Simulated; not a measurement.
## What DFT gives for HfSi

```
CELL_PARAMETERS angstrom
3.30269 0.00000 0.00000
0.00000 3.30269 0.00000
0.00000 0.00000 3.30269
ATOMIC_POSITIONS crystal
Si 0.50000 0.50000 0.50000
Hf 0.00000 0.00000 0.00000
```

Level: r2SCAN, no spin polarisation; 500 eV; 10×10×10 Γ-centred mesh; fermi-dirac occupations (width 0.1 eV); the program, fixed geometry.

- Formation energy: -0.20 eV an atom against the elements' usual phases (free molecules for gases, crystals otherwise, with no correction for O₂ or N₂), so it is bound against them; other compounds may still compete. Relaxing would lower it.
- Stress: The pressure is -3.4 GPa (compression positive), so with the atoms held at these fractions the cell would first shrink.
- Electronic structure: It is a metal, with about 2.1 states/eV a cell as the mean within 0.25 eV of the Fermi level, mostly Hf d (66 %) and Si p (29 %).
- Forces: The forces vanish by the symmetry of the sites.

Origin: a known structure type with other elements, at an estimated volume, so it need not be a known compound.

Timing: the run behind this (2 atoms in its input) took 15 s of wall time on one thread (processor not recorded). The program was a development build.
